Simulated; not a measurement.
YOF:
```xyz
6
Lattice="1.8688 1.0790 6.1911 -1.8688 1.0790 6.1911 0.0000 -2.1579 6.1911" Properties=species:S:1:pos:R:3 pbc="T T T"
Y      0.0000     0.0000    13.7776
Y      0.0000     0.0000     4.7956
O      0.0000     0.0000    11.5376
O      0.0000     0.0000     7.0356
F      0.0000     0.0000     2.4224
F      0.0000     0.0000    16.1509
```

Tensor components refer to the Cartesian frame of this cell.

Question: Give the high-frequency dielectric tensor and the Born effective charge tensors of the independent atoms from DFPT, plane-wave PAW LDA.

Answer: 
ε∞:
```
3.59  0.00  0.00
0.00  3.59  0.00
0.00  0.00  3.34
```
Z* of atom 1 (Y), rows: field, columns: displacement, in e:
```
3.78  0.00  0.00
0.00  3.78  0.00
0.00  0.00  3.56
```
Z* of atom 3 (O), rows: field, columns: displacement, in e:
```
-2.42   0.00   0.00
 0.00  -2.42   0.00
 0.00   0.00  -1.88
```
Z* of atom 5 (F), rows: field, columns: displacement, in e:
```
-1.36   0.00   0.00
 0.00  -1.36   0.00
 0.00   0.00  -1.67
```

Space group R-3m. The first step of the workflow began from a Materials Project structure, measured or hypothetical; the Crystallography Open Database files this formula in space group No. 166, but the cells were not matched. Its standing as an ambient phase is unchecked. Symmetry was held in the LDA relaxation; of distortions, only those at the zone centre were tested. No spin polarisation was allowed. Spin–orbit coupling is left out wherever it is not named.

Potentials: the later of the program's two PAW sets.
